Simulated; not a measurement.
ScNi₃N (anti-perovskite), relaxed with PBE (plane waves, PAW): a = b = c = 3.8712 Å, α = β = γ = 90.00°.

ΔH_f (eV/atom): -0.29
B₀ by P(V) fit (GPa): 180

Q: The same phase is relaxed and computed with r²SCAN in the same code. What are the cell and these values now?

A: a = 3.8392 Å, b = 3.8392 Å, c = 3.8392 Å, α = 90.00°, β = 90.00°, γ = 90.00°.

ΔH_f (eV/atom): -0.33
B₀ by P(V) fit (GPa): 195

Typed or built starts, not in the databases checked: ScNi3N, anti-perovskite. Began spin-polarised and lost the moments: ScNi3N, anti-perovskite with PBE; ScNi3N, anti-perovskite with r²SCAN. All cells were relaxed under the symmetry of their starts (and spin orders); stability against distortions was not tested throughout.

Potentials: the earlier of the program's two PAW sets. The files were generated under PBE; for other functionals the program regenerates the frozen cores, and for LDA and PBEsol the local potential too.

The program is a plane-wave DFT code.

Formation energies count from the lowest solids of the elements computed at the same level, not from gases.
